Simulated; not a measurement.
Strain response of MnHg

The calculation used DFT PBEsol, scalar-relativistic, plane waves, PAW. (420 eV cutoff, 16×16×16 k-mesh, Gaussian smearing of 0.10 eV, collinear spin)

Starting point, cell and atoms relaxed:

```yaml
crystal:
  lattice:
    - [3.23958, 0.00000, 0.00000]
    - [0.00000, 3.23958, 0.00000]
    - [0.00000, 0.00000, 3.23958]
  atoms:
    - { symbol: Mn, position: [0.50000, 0.50000, 0.50000] }
    - { symbol: Hg, position: [0.00000, 0.00000, 0.00000] }
```

Deformation: shear that moves c along a by the strain times its height over the a-b plane, the cell held and the atoms relaxed, all within the symmetry that the strain leaves. Energies are extrapolated to zero smearing. Stress is positive in compression, on the Cartesian axes of the cell above. On this cell's mesh the reference holds a stress of up to 0.36 GPa.

Spin-orbit coupling is left out, which matters for the bands and energies of heavy elements.

```tsv
strain (%)	ΔE (meV/atom)	a (Å)	b (Å)	c (Å)	σxx (GPa)	σyy (GPa)	σzz (GPa)	σyz (GPa)	σxz (GPa)	σxy (GPa)	moment (μB/cell)
+0.0	0.0	3.240	3.240	3.240	0.36	0.36	0.36	0.00	0.00	0.00	3.74
+2.0	1.0	3.240	3.240	3.240	0.33	0.34	0.37	0.00	-1.05	0.00	3.74
+4.0	4.3	3.240	3.240	3.242	0.32	0.40	0.49	0.00	-2.21	0.00	3.73
+6.0	10.1	3.240	3.240	3.245	0.36	0.63	0.77	0.00	-3.43	0.00	3.73
+8.0	18.5	3.240	3.240	3.250	0.45	1.00	1.19	0.00	-4.63	0.00	3.73
+12.0	43.0	3.240	3.240	3.263	0.67	1.99	2.35	0.00	-6.94	0.00	3.72
```

Time and hardware: 6 of the runs behind this (PBEsol single point; inputs of 2 atoms) took 10 s to 2.5 min of wall time each (median 2.4 min), on one thread of Arm Neoverse V1 or Intel Xeon 6975P-C (Granite Rapids). Launch command: `dft run input.yaml --threads 1 --pin off --max-ram 2560MiB --backend cpu --events-out ev --progress --plain --runs-dir out`. The hosts were shared, and the program was a development build.
